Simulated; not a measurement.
The relaxed structure here is a generated cell of ScF3: the first start was made by placing the elements on the sites of a structure type, and the end was not matched to a known phase here, so it may be hypothetical.

A relaxed cell of ScF3 (Pm-3n (No. 223)), relaxed on a k-mesh at least as fine as the one used below. The numbers are results of PBEsol (plane waves to 420 eV, PAW, scalar-relativistic), not measurements. Γ-centred k-mesh 6×6×6 on the run's cell (coarser than for final values), Fermi–Dirac smearing 0.05 eV.

```xyz
8
Lattice="4.1890 0.0000 0.0000 0.0000 4.1890 0.0000 0.0000 0.0000 4.1890" Properties=species:S:1:pos:R:3 pbc="T T T"
F      1.0473     0.0000     2.0945
F      3.1418     0.0000     2.0945
F      0.0000     2.0945     1.0473
F      0.0000     2.0945     3.1418
F      2.0945     1.0473     0.0000
F      2.0945     3.1418     0.0000
Sc     0.0000     0.0000     0.0000
Sc     2.0945     2.0945     2.0945
```

The atoms are displaced by (Å):

```tsv
atom	ux	uy	uz
F1	0.032	-0.019	-0.003
F2	-0.167	-0.034	-0.056
F3	-0.034	-0.094	-0.044
F4	0.163	0.011	-0.051
F5	0.089	0.057	0.041
F6	-0.092	-0.071	0.029
Sc7	0.022	-0.074	-0.093
Sc8	0.058	0.031	0.047
```

Task: What forces (eV/Å) and pressure result?

Result: 
```tsv
atom	Fx	Fy	Fz
F1	-3.79	-0.06	0.47
F2	4.26	-0.38	0.64
F3	-0.30	0.26	0.09
F4	-0.63	0.12	0.07
F5	0.27	-2.38	-0.72
F6	0.21	2.37	-0.35
Sc7	0.26	0.27	0.31
Sc8	-0.26	-0.20	-0.50
```

Pressure +3.5 GPa.

Task: Estimate the energy cost of the displacement in the harmonic approximation and compare with the calculation.

Result: For a harmonic well ΔE = −½ Σ F·u = 0.702 eV a cell, or 88 meV/atom. The calculated energy relative to the undisplaced cell is +0.085 eV/atom, so the harmonic estimate holds well.

The undisplaced cell is probably no minimum: from this displacement the run went on to P-1 (No. 2), 0.509 eV/atom below it.

No spin polarisation in the result.
